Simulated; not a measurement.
## CdTe, first-principles data

CdTe:
```
CELL_PARAMETERS angstrom
      4.58346     0.00000     0.00000
     -2.29173     3.96939     0.00000
      0.00000     0.00000     7.51527
ATOMIC_POSITIONS crystal
  Cd 0.33333 0.66667 0.00027
  Cd 0.66667 0.33333 0.50027
  Te 0.33333 0.66667 0.37473
  Te 0.66667 0.33333 0.87473
```

Space group P6_3mc (No. 186), wurtzite; conventional cell a = 4.5835 Å, b = 4.5835 Å, c = 7.5153 Å, α = 90.00°, β = 90.00°, γ = 120.00°.

Method: the unnamed program at the PBEsol level (PAW). Structure relaxed to zero pressure with the same functional. Other levels are named where they apply.

**Cell and energy**

* **Volume per atom**: 34.18 Å³
* **Density**: 5.83 g/cm³
* **Formation energy from the elements (no fitted shifts)**: -0.38 eV/atom

**Electronic structure**

- Band gap = 0.69 eV (direct)
- Valence-band maximum = at Γ
- Conduction-band minimum = at Γ
- Electron effective mass = 0.056, 0.060, 0.060 mₑ (principal values)
- Hole effective mass, band 1 of 2 at the edge = 1.2 along x, 1.2 along z (mₑ)
- Hole effective mass, band 2 of 2 at the edge = 0.061 along x, 1.2 along z (mₑ)
- Hole effective mass with spin–orbit coupling = 0.071, 0.071, 1.1 mₑ (principal values)
- HSE06 gap on the PBEsol cell = 1.66 eV
- Gap with spin–orbit coupling = 0.41 eV

**Mechanics**

- Bulk modulus (Birch–Murnaghan fit) = 41.1 GPa
- Pressure derivative B′ = 4.8
- Elastic constants (relaxed ions, GPa) = C11 = 60.4, C12 = 34.1, C13 = 27.7, C33 = 70.3, C44 = 11.5
- Mechanical stability = stable (all eigenvalues of C positive)
- Hill bulk and shear moduli = 41.1 and 13.7 GPa
- Young's modulus = 37.0 GPa
- Poisson's ratio = 0.35
- Debye temperature from the elastic constants = 158 K
- Piezoelectric stress constants (proper, relaxed ions, C/m²) = e15 = e24 = -0.03, e31 = e32 = -0.07, e33 = 0.05

**Phonons**

- Highest zone-centre frequency (without LO–TO term): 17.8 meV
- Zone-centre stability: no imaginary mode at Γ

The first step of the workflow began from a Materials Project structure, measured or hypothetical; the Crystallography Open Database copy checked does not list it. It is not the phase usual at ambient conditions (space group No. 216). Symmetry was held in the PBEsol relaxation. Signs of piezoelectric constants follow the polarity of the cell as given. The references are the lowest solids computed at this level, not always the standard phases. Spin–orbit coupling is left out wherever it is not named.

Potentials: the earlier of the program's two PAW sets. The files were generated under PBE; for other functionals the program regenerates the frozen cores, and for LDA and PBEsol the local potential too.
